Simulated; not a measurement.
SiO2:
```yaml
crystal:
  lattice:
    - [5.02842, 0.00000, 0.00000]
    - [0.00000, 5.02842, 0.00000]
    - [0.00000, 0.00000, 7.01050]
  atoms:
    - { symbol: Si, position: [0.20197, 0.20197, 0.00000] }
    - { symbol: Si, position: [0.29803, 0.70197, 0.75000] }
    - { symbol: Si, position: [0.79803, 0.79803, 0.50000] }
    - { symbol: Si, position: [0.70197, 0.29803, 0.25000] }
    - { symbol: O, position: [0.60185, 0.73960, 0.67830] }
    - { symbol: O, position: [0.76040, 0.10185, 0.42830] }
    - { symbol: O, position: [0.39815, 0.26040, 0.17830] }
    - { symbol: O, position: [0.23960, 0.89815, 0.92830] }
    - { symbol: O, position: [0.10185, 0.76040, 0.57170] }
    - { symbol: O, position: [0.26040, 0.39815, 0.82170] }
    - { symbol: O, position: [0.89815, 0.23960, 0.07170] }
    - { symbol: O, position: [0.73960, 0.60185, 0.32170] }
```

Relaxed with PBEsol.

**Question.** Decompose the optical modes at the zone centre into irreducible representations, and say which are infrared and Raman allowed.

**Answer.** Point group 422: Γ_opt = 4A1 + 4A2 + 5B1 + 4B2 + 8E. Infrared: A2, E. Raman: A1, B1, B2, E.

**Question.** Assign frequencies (DFPT, the unnamed program at the PBEsol level (PAW); without the LO–TO term).

**Answer.** B1 37, B1 110, E 138, A1 214, E 255, B2 268, A2 279, A1 344, B1 358, E 361, A1 392, B2 414, E 440, A2 463, E 594, B1 764, B2 765, A2 766, E 772, A1 1058, E 1061, B1 1062, A2 1064, B2 1111, E 1177 cm⁻¹.

Subscripts of B labels follow the axes of the standard setting.

Space group P4_32_12. The workflow started from a Materials Project entry (that database holds measured and hypothetical structures alike); the Crystallography Open Database files this formula in space group No. 96, but the cells were not matched. It is not the phase usual at ambient conditions (space group No. 92, 152, 154). Symmetry was held in the PBEsol relaxation; its stability against distortions is not shown here.

Potentials: the earlier of the program's two PAW sets. The files were generated under PBE; for other functionals the program regenerates the frozen cores, and for LDA and PBEsol the local potential too.
